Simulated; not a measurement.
PI$_{2}$ (P-1), relaxed with PBE (plane waves, PAW): a = 5.1809 Å, b = 7.5224 Å, c = 7.8747 Å, α = 79.85°, β = 79.37°, γ = 73.30°.

* **gap (eV)**: 1.94
* **ΔH_f (eV/atom)**: -0.07
* **electron conductivity mass (mₑ)**: 1.1

Problem. The same phase is relaxed and computed with r²SCAN+D4 in the same code. What are the cell and these values now?

Solution. a = 4.5266 Å, b = 7.1697 Å, c = 7.4099 Å, α = 80.73°, β = 74.05°, γ = 81.36°.

- gap (eV) = 1.88
- ΔH_f (eV/atom) = -0.07
- electron conductivity mass (mₑ) = 0.98

Standing as an ambient phase not checked: PI2, P-1 (P on 2i, I on 2i, I on 2i). Weakly bound layers, chains or molecules computed without a dispersion correction, so cells and soft constants are ill determined: PI2, P-1 (P on 2i, I on 2i, I on 2i) with PBE. All cells were relaxed under the symmetry of their starts (and spin orders); stability against distortions was not tested throughout. Spin–orbit coupling is left out wherever it is not named.

Potentials: the later of the program's two PAW sets.

The program is a plane-wave DFT code.

Formation energies count from the lowest solids of the elements computed at the same level, not from gases.
